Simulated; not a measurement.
A starting guess for Yb:

```xyz
2
Lattice="-3.4144 3.4144 1.8629 3.4144 -3.4144 1.8629 3.4144 3.4144 -1.8629" Properties=species:S:1:pos:R:3 pbc="T T T"
Yb     0.0000     3.4144     0.9315
Yb     0.0000     0.0000     0.0000
```
Starting moments (μB, in the order of the atoms Yb Yb): 1.0 1.0.

Q: What pressure does PBE in a plane-wave PAW code find here?

A: -1.8 GPa.

Q: Cell and atoms are relaxed under the start's symmetry. What changes?

A: The volume shrinks by 18.3 % and the energy changes by -57 meV/atom; space group I4_1/amd. Structure at the end of this first relaxation, on a coarse k-mesh:
```xyz
2
Lattice="-3.2135 3.2135 1.7178 3.2135 -3.2135 1.7178 3.2135 3.2135 -1.7178" Properties=species:S:1:pos:R:3 pbc="T T T"
Yb     0.0000     3.2135     0.8589
Yb     0.0000     0.0000     0.0000
```

The cell is a constructed one: a structure type filled with these elements; neither database checked (COD, Materials Project) lists it. It is not the phase usual at ambient conditions (space group No. 225). The PBE relaxation kept the symmetry of its start; of distortions, only those at the zone centre were tested, and one mode there is weakly imaginary. The workflow began spin-polarised and lost its moments. The 4f shell is in the valence. No Hubbard U is applied. Scalar-relativistic: spin–orbit coupling is off unless named, which matters more the heavier the elements.

Potentials: the later of the program's two PAW sets.
